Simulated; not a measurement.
Input:

Relaxed PbS (rock salt):

```
CELL_PARAMETERS angstrom
      0.00000     5.90270     5.90270
      2.95135     0.00000     2.95135
      2.95135     2.95135     0.00000
ATOMIC_POSITIONS crystal
  Pb 0.25000 0.50000 0.50000
  Pb 0.75000 0.50000 0.50000
  S  0.00000 0.00000 0.00000
  S  0.50000 0.00000 0.00000
```

The atoms are displaced by Q × the pattern below (from a DFPT mode at L = (0.5, 0.0, 0.0), largest move 1; Q in Å), at fixed cell. (q is in reciprocal vectors of the primitive cell; the cell shown is doubled to hold the pattern.)

```json
[
 {"atom": "Pb1", "x": "-0.577", "y": "0.577", "z": "0.577"},
 {"atom": "Pb2", "x": "0.577", "y": "-0.577", "z": "-0.577"}
]
```

Atoms not listed stay in place.

These are PBEsol (plane waves to 420 eV, PAW, scalar-relativistic) values and carry that method's errors. k mesh 5×10×10 (Γ-centred), Fermi-Dirac smearing 0.05 eV. E stands for the smeared free energy. PbS was relaxed with its symmetry unable to fall. Spin-orbit coupling is left out, though Pb is heavy. The relaxation of PbS began in P3_121 and ended in this group. ΔE is measured from the undisplaced structure.

The scan covers Q from -0.180 to 0.180 Å in 13 points.

Problem. Which space group does the distorted structure have?

Solution. R-3m (No. 166), lowered from Fm-3m.

Problem. What is the energy change at Q = 0.180 Å?

Solution. 277.9 meV/cell.

Problem. What harmonic wavenumber does the curvature at Q = 0 give?

Solution. 107 cm⁻¹.

(For displaced atoms, the force is minus the slope of the energy, and its curvature is a force constant, which sets phonon frequencies.)
